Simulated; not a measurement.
A plane-wave DFT run (scalar-relativistic PAW potentials unless the input names others): input and command.

```yaml
crystal:
  lattice:
    - [2.8907192334, 0.0, 0.0]
    - [0.0, 2.8907192334, 0.0]
    - [0.0, 0.0, 2.8907192334]
  atoms:
    - { symbol: Zn, position: [0.5, 0.5, 0.5] }
    - { symbol: Ni, position: [0.0, 0.0, 0.0] }
basis:
  ecutwfc: 420
kpoints:
  mp_grid: { grid: [14, 14, 14] }
hamiltonian:
  xc: pbe
scf:
  occupations: { method: gaussian, width: 0.1 }
  convergence: { dr2_threshold: 1.0e-20 }
  max_iter: 75
output:
  forces: true
  eigenvalues: true
  stress: true
```

```bash
dft run input.yaml --threads 1 --pin off --max-ram 2560MiB --backend cpu --events-out ev --progress --plain --runs-dir out
```

Abridged log:
```
Pseudopotentials: kind: paw
Pseudopotential: Zn, paw, valence charge 12, recommended cutoff 420 eV (normal)
Pseudopotential: Ni, paw, valence charge 18, recommended cutoff 420 eV (normal)
Functional definition: PBE
Crystal: 2 atoms, lattice volume = 24.156 Å³
Basis set: ecut = 420 eV, 461 PW (Γ), exchange–correlation on 40×40×40 points (8 copies of the dense FFT grid, shifted against one another)
Bands: 19, of which v1, the nominal top of the filled ones, is band 15 counted from 1 (14 counted from 0)
Symmetry: 48 space group operations
Space group: Pm-3m (ITA 221), of the structure as read, at distance tolerance 2.9e-5 Å
k-points: 120 of 2744
Initial density: superposition of atomic densities (neutral atoms: chi_scale 0, normalization atom), corrected by the library's trained network
Initial wavefunctions: pseudopotential atomic-orbital guess
Functional: x = pbe(κ = 0.804, μ = 0.21951497), c = pbe(β = 0.06672455)
SCF iter   1: F=—  HF=-9159.226405 eV  |F-HF|=—  |Δ(HF+E_count)|=         —  Δρ=3.99e-3  dr2=2.55e-3  ethr=1.77e-3  ⟨swp⟩=5.0  Hψ=9937  notcnv=0
SCF iter   2: F=—  HF=-9159.226895 eV  |F-HF|=—  |Δ(HF+E_count)|=   4.90e-4  Δρ=2.89e-3  dr2=1.61e-3  ethr=8.51e-6  ⟨swp⟩=2.1  Hψ=4473  notcnv=0
SCF iter   3: F=—  HF=-9159.226751 eV  |F-HF|=—  |Δ(HF+E_count)|=   1.44e-4  Δρ=8.28e-4  dr2=1.04e-4  ethr=5.35e-6  ⟨swp⟩=1.5  Hψ=2448  notcnv=0
SCF iter   4: F=—  HF=-9159.226736 eV  |F-HF|=—  |Δ(HF+E_count)|=   1.52e-5  Δρ=1.86e-4  dr2=5.90e-6  ethr=3.46e-7  ⟨swp⟩=2.2  Hψ=3338  notcnv=0
SCF iter   5: F=—  HF=-9159.226730 eV  |F-HF|=—  |Δ(HF+E_count)|=   5.95e-6  Δρ=3.70e-5  dr2=1.75e-7  ethr=1.97e-8  ⟨swp⟩=2.0  Hψ=3090  notcnv=0
SCF iter   6: F=—  HF=-9159.226723 eV  |F-HF|=—  |Δ(HF+E_count)|=   7.11e-6  Δρ=6.29e-6  dr2=2.60e-9  ethr=5.85e-10  ⟨swp⟩=2.6  Hψ=3759  notcnv=0
SCF iter   7: F=—  HF=-9159.226723 eV  |F-HF|=—  |Δ(HF+E_count)|=   1.80e-9  Δρ=9.51e-7  dr2=9.06e-11  ethr=8.66e-12  ⟨swp⟩=2.0  Hψ=4073  notcnv=0
SCF iter   8: F=—  HF=-9159.226723 eV  |F-HF|=—  |Δ(HF+E_count)|=  5.82e-11  Δρ=1.70e-7  dr2=4.83e-12  ethr=3.02e-13 (applied; sched 1.00e-12)  ⟨swp⟩=2.6  Hψ=3713  notcnv=0  defer=1
SCF iter   9: F=—  HF=-9159.226723 eV  |F-HF|=—  |Δ(HF+E_count)|=  3.64e-12  Δρ=2.47e-8  dr2=1.79e-13  ethr=1.61e-14 (applied; sched 1.00e-12)  ⟨swp⟩=2.0  Hψ=3943  notcnv=0  defer=8
SCF iter  10: F=—  HF=-9159.226723 eV  |F-HF|=—  |Δ(HF+E_count)|=  1.82e-12  Δρ=7.88e-10  dr2=1.13e-16  ethr=5.97e-16 (applied; sched 1.00e-12)  ⟨swp⟩=1.6  Hψ=2581  notcnv=0  defer=15
SCF iter  11: F=—  HF=-9159.226723 eV  |F-HF|=—  |Δ(HF+E_count)|=  3.64e-12  Δρ=1.12e-10  dr2=1.32e-18  ethr=9.19e-19 (applied; sched 1.00e-12)  ⟨swp⟩=2.2  Hψ=3992  notcnv=0  defer=15
SCF iter  12: F=—  HF=-9159.226723 eV  |F-HF|=—  |Δ(HF+E_count)|=  1.82e-12  Δρ=3.24e-11  dr2=2.27e-19  ethr=9.19e-19 (applied; sched 1.00e-12)  ⟨swp⟩=1.0  Hψ=2265  notcnv=0  defer=15
SCF iter  13: F=-9159.226723 eV  HF=-9159.226723 eV  |F-HF|=3.64e-12  |Δ(HF+E_count)|=    0.00e0  Δρ=5.38e-12  dr2=7.89e-21  ethr=1.00e-12  ⟨swp⟩=1.5  Hψ=5237  notcnv=0
SCF 1 converged in 13 iterations: F = -9159.226723 eV  dr2 = 7.89e-21
SCF converged after 13 iterations
Free energy (F): -9159.226723 eV
Harris-Foulkes:  -9159.226723 eV  (|F-HF|=3.64e-12)
Internal energy: -9159.220106 eV  (E = F + TS)
E sigma→0 (E₀):  -9159.223414 eV
Entropy (-TS):   -0.006617 eV (-3.309 meV/atom)
Fermi energy:    15.070143 eV
--- Forces (eV/Å), atoms counted from 1 ---
  atom   1  Zn     0.00000000     0.00000000     0.00000000
  atom   2  Ni     0.00000000     0.00000000     0.00000000
--- Stress (GPa, compression-positive) ---
        0.049921       0.000000       0.000000
        0.000000       0.049921       0.000000
        0.000000       0.000000       0.049921
  P = ⅓ Tr σ = 0.0499 GPa (0.499 kbar)
```

One setting here is needlessly strict: a threshold far tighter than needed (scf.convergence.dr2_threshold: not typed → 1e-20). It leaves the result as it was and can only cost iterations: the run converged in 13 SCF iterations with an energy at zero smearing within 0.01 meV/atom of the reference's, pressure 0.05 GPa, largest force 0.000 eV/Å, no gap on the mesh. 

The run took 4.5 s on 1 thread of Arm Neoverse V1, on a shared host, peak memory 0.33 GiB.